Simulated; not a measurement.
**NMR crystallography of MoS2 with oxygen replacing S: given against relaxed positions**

Start: a supercell of MoS2 (space group P6_3/mmc) built from an entry of the Crystallography Open Database (COD), with all atoms left at the host's positions.

Space group P3m1 (No. 156); a = 6.3380, c = 12.3240 Å, γ = 120.00°.

| site | Wyckoff | site symmetry | x | y | z |
| --- | --- | --- | --- | --- | --- |
| Mo1 | 1a | 3m. | 0.0000 | 0.0000 | 0.2500 |
| Mo2 | 3d | .m. | 0.0000 | 0.5000 | 0.2500 |
| Mo5 | 3d | .m. | 0.1667 | 0.8333 | 0.7500 |
| Mo8 | 1c | 3m. | 0.6667 | 0.3333 | 0.7500 |
| O | 1a | 3m. | 0.0000 | 0.0000 | 0.6230 |
| S10 | 3d | .m. | 0.0000 | 0.5000 | 0.6230 |
| S13 | 3d | .m. | 0.1667 | 0.8333 | 0.1230 |
| S16 | 1c | 3m. | 0.6667 | 0.3333 | 0.1230 |
| S17 | 1a | 3m. | 0.0000 | 0.0000 | 0.8770 |
| S18 | 3d | .m. | 0.0000 | 0.5000 | 0.8770 |
| S21 | 3d | .m. | 0.1667 | 0.8333 | 0.3770 |
| S24 | 1c | 3m. | 0.6667 | 0.3333 | 0.3770 |

One atom of each set is listed.

Level of theory: DFT, PBE, plane waves and PAW, scalar-relativistic, 420 eV cutoff, Γ-centred 4×4×2 k-points, Fermi–Dirac smearing 0.01 eV.

The largest force at the start is 4.3 eV/Å. Relaxing the ions at fixed cell moves them by 0.428 Å at most (atom 9, O) and 0.096 Å rms.

```tsv
site	moved (Å)	first shell before	first shell after	V_zz before (10²¹ V/m²)	η before
Mo1	0.003	6 S at 2.41 Å	6 S at 2.40–2.41 Å	-7.51	0.00
Mo2	0.003	6 S at 2.41 Å	6 S at 2.41 Å	-7.51	0.00
Mo5	0.070	5 S at 2.41 Å, 1 O at 2.41 Å	1 O at 2.08 Å, 5 S at 2.40–2.43 Å	-8.81	0.67
Mo8	0.047	6 S at 2.41 Å	6 S at 2.41 Å	-7.85	0.00
O	0.428	3 Mo at 2.41 Å	3 Mo at 2.08 Å	0.91	0.00
S10	0.041	3 Mo at 2.41 Å	3 Mo at 2.41–2.43 Å	-4.49	0.52
S16	0.005	3 Mo at 2.41 Å	3 Mo at 2.41 Å	-5.13	0.00
S17	0.037	3 Mo at 2.41 Å	3 Mo at 2.41 Å	-5.43	0.00
S18	0.070	3 Mo at 2.41 Å	3 Mo at 2.40–2.41 Å	-5.62	0.24
S24	0.001	3 Mo at 2.41 Å	3 Mo at 2.41 Å	-5.16	0.00
```

Problem. How do the gradients change?

Solution. 

```json
{"site": "Mo1", "V_zz after": "-7.64", "η after": "0.00", "change of V_zz": "-0.13"}
{"site": "Mo2", "V_zz after": "-7.58", "η after": "0.00", "change of V_zz": "-0.07"}
{"site": "Mo5", "V_zz after": "-7.01", "η after": "0.06", "change of V_zz": "+1.80"}
{"site": "Mo8", "V_zz after": "-7.40", "η after": "0.00", "change of V_zz": "+0.45"}
{"site": "O", "V_zz after": "-5.45", "η after": "0.00", "change of V_zz": "-6.36"}
{"site": "S10", "V_zz after": "-4.72", "η after": "0.42", "change of V_zz": "-0.23"}
{"site": "S16", "V_zz after": "-5.32", "η after": "0.00", "change of V_zz": "-0.19"}
{"site": "S17", "V_zz after": "-6.05", "η after": "0.00", "change of V_zz": "-0.62"}
{"site": "S18", "V_zz after": "-6.06", "η after": "0.21", "change of V_zz": "-0.44"}
{"site": "S24", "V_zz after": "-5.16", "η after": "0.00", "change of V_zz": "0.00"}
```

The largest change of V_zz is on O, from 0.91 to -5.45. In per cent, |V_zz| changes by -20 to +2 on Mo, 0 to +11 on S (all sites that start above 0.5, bar those whose gradient vanishes or changes sign or whose main axis turns by over 40°). Where |V_zz| stays above 0.1 and the axes keep their order, η moves most on Mo5, from 0.67 to 0.06. On S18 V_xx and V_yy change places (or their axes turn by over 50°), so the two values of η hide a larger change. V_zz changes sign on O (same axis). The table leaves out 2 of the 12 sites, with |V_zz| up to 5.44; their tensors move by 0.15 at most along any direction. The statements above cover all sites.

The defect repeats with the cell of 24 atoms, so it feels its images: sites between two images don't show the values beside a lone defect, and zeros or small values of η there can come from the images' arrangement. Mo and S carry a gradient in the pure host already, so the values there aren't the defect's effect alone. Without spin–orbit coupling (the program notes it for Mo) the gradients can shift by some per cent, and by up to a factor of two, as the program warns.
Before: With a gap of 0.9 eV on this mesh, small gradients can still move by 0.1 × 10²¹ V/m² or more as the k-mesh gets denser. The neighbours have not yet relaxed around the defect (largest force 4.3 eV/Å), so the values at and beside it are those of a strained start, not of the defect in a real crystal.
After: The relaxation keeps the site symmetry 3m of the start, so the impurity can move only along its axis; a start off the site could end lower.

Run times: of two timed runs behind this (inputs of 24 atoms), the shorter needed 54 s of wall time and the longer 2.8 min, on one thread of Arm Neoverse V2. Launch command: `dft run input.yaml --threads 1 --pin off --max-ram 3072MiB --backend cpu --events-out ev --progress --plain --runs-dir out`. The machines were shared with other jobs. The program was a development build.
